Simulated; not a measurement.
The relaxed structure here is a generated cell of TiCo: the first start was made by placing the elements on the sites of a structure type, and the end was not matched to a known phase here, so it may be hypothetical. Known forms of TiCo include space group No. 221.

A relaxed structure of TiCo. Calculation: PBEsol (plane waves to 420 eV, PAW, scalar-relativistic).

```
CELL_PARAMETERS angstrom
      4.94519     0.00000     0.00000
      0.00000     3.94308     0.00000
     -1.63261     0.00000     8.27389
ATOMIC_POSITIONS crystal
  Ti 0.08140 0.00000 0.17414
  Ti 0.96053 0.00000 0.76392
  Ti 0.63835 0.50000 0.27766
  Ti 0.47042 0.50000 0.78344
  Ti 0.53783 0.00000 0.01865
  Ti 0.37860 0.00000 0.51330
  Co 0.27500 0.50000 0.02969
  Co 0.65214 0.50000 0.56038
  Co 0.82195 0.50000 0.03007
  Co 0.87536 0.00000 0.43375
  Co 0.16727 0.50000 0.32989
  Co 0.10318 0.50000 0.58924
```

Problem. Determine the symmetry and give the standard cell with its independent sites.

Solution. Space group Pm (No. 6); a = 4.945 Å, b = 3.943 Å, c = 8.433 Å, α = γ = 90.00°, β = 101.16°

```csv
atom,site,symmetry,x,y,z
Ti,1a,m,0.0814,0.0000,0.1741
Ti,1a,m,0.9605,0.0000,0.7639
Ti,1b,m,0.6383,0.5000,0.2777
Ti,1b,m,0.4704,0.5000,0.7834
Ti,1a,m,0.5378,0.0000,0.0186
Ti,1a,m,0.3786,0.0000,0.5133
Co,1b,m,0.2750,0.5000,0.0297
Co,1b,m,0.6521,0.5000,0.5604
Co,1b,m,0.8220,0.5000,0.0301
Co,1a,m,0.8754,0.0000,0.4338
Co,1b,m,0.1673,0.5000,0.3299
Co,1b,m,0.1032,0.5000,0.5892
```

Problem. Give the shortest distances between elements (the closest pairs, up to four, under 3.6 Å).

Solution. Co–Co 2.20 Å; Co–Ti 2.20 Å; Ti–Ti 2.75 Å.

```yaml
volume_per_atom: 13.44 Å³
density: 6.60 g/cm³
band_gap: no gap (metallic)
Density of states at the Fermi level: about 0.90 states/eV/atom (0.05 eV Fermi–Dirac broadening, 10×12×6 k-mesh)
```

No spin polarisation in the result. A magnetic state may lie lower.

It was reached from a disturbed copy of a Pm-3m (No. 221) cell (AFLOW prototype AB_cP6_221_c_d (as in NbO)), against which it lies -0.93 eV/atom.
